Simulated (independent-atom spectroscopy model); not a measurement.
# Ta₂Be₁₇: electron backscattering and penetration

Material: Ta₂Be₁₇, density 5.118 g/cm³ (from a DFT-relaxed cell). Monte Carlo simulation with 6000 electron tracks, free-atom Dirac elastic cross sections and the Joy-Luo stopping power; no straggling, secondaries or channelling.

Input settings:

```yaml
task: "sem"
elements: ["Ta", "Be"]
counts: [2, 17]
density: 5.118   # g/cm^3
beam_energy: [7, 10, 30]   # keV
tilt: 0   # deg
```

Beam tilt 0° from the normal.

| beam (keV) | backscatter coefficient | mean exit energy / beam energy | depth holding 99 % of tracks (nm) | median deposition depth (nm) | radius holding 90 % of exits (nm) |
| --- | --- | --- | --- | --- | --- |
| 7 | 0.32 | 0.72 | 360 | 110 | 170 |
| 10 | 0.33 | 0.71 | 630 | 190 | 320 |
| 30 | 0.37 | 0.73 | 3600 | 1100 | 2000 |

Run: 1.3 s of CPU time on 1 thread of Intel(R) Xeon(R) Processor @ 2.60GHz (shared host), peak memory 0.87 GiB.
